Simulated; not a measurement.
Input and command of a calculation (plane waves; scalar-relativistic PAW potentials unless the input names others):

```yaml
crystal:
  lattice:
    - [2.7795268337, 0.0, 0.0]
    - [-1.3897634169, 2.4071408485, 0.0]
    - [0.0, 0.0, 8.9789724978]
  atoms:
    - { symbol: Re, position: [0.0, 0.0, 0.5] }
    - { symbol: Re, position: [0.6666666667, 0.3333333333, 0.2536370202] }
    - { symbol: Re, position: [0.6666666667, 0.3333333333, 0.7463629798] }
    - { symbol: Pt, position: [0.0, 0.0, 0.0] }
basis:
  ecutwfc: 420
kpoints:
  mp_grid: { grid: [18, 18, 6] }
hamiltonian:
  xc: pbe
  pseudopotentials: { kind: nc }
scf:
  occupations: { method: gaussian, width: 0.1 }
  max_iter: 50
output:
  forces: true
  eigenvalues: true
  stress: true
magnetization:
  spin_polarized: true
  spin_orbit: true
```

```bash
dft run input.yaml --threads 1 --pin off --max-ram 2560MiB --backend cpu --events-out ev --progress --plain --runs-dir out
```

Q: What will the program do with this input?

A: The program refuses it, because of spin-orbit coupling on scalar files and without noncollinear: true (magnetization: not typed → {"spin_polarized": true, "spin_orbit": true}; hamiltonian.pseudopotentials: not typed → {"kind": "nc"}). Without those keys it is accepted.

Abridged log:
```
Error: 2 input errors — fix all and re-run
  1. inconsistent input (magnetization.spin_orbit, magnetization.noncollinear): true requires noncollinear: true — spin–orbit coupling acts on 2-spinor wavefunctions; set both flags
  2. inconsistent input (magnetization.spin_orbit, hamiltonian.pseudopotentials.kind): true requires a fully-relativistic hamiltonian.pseudopotentials.kind (nc_fr or paw_fr), or kind: all_electron without datasets and paw, which then solves Dirac's equation on LAPW. paw_fr resolves this project's PAW files (source: dft) by j as it reads them
```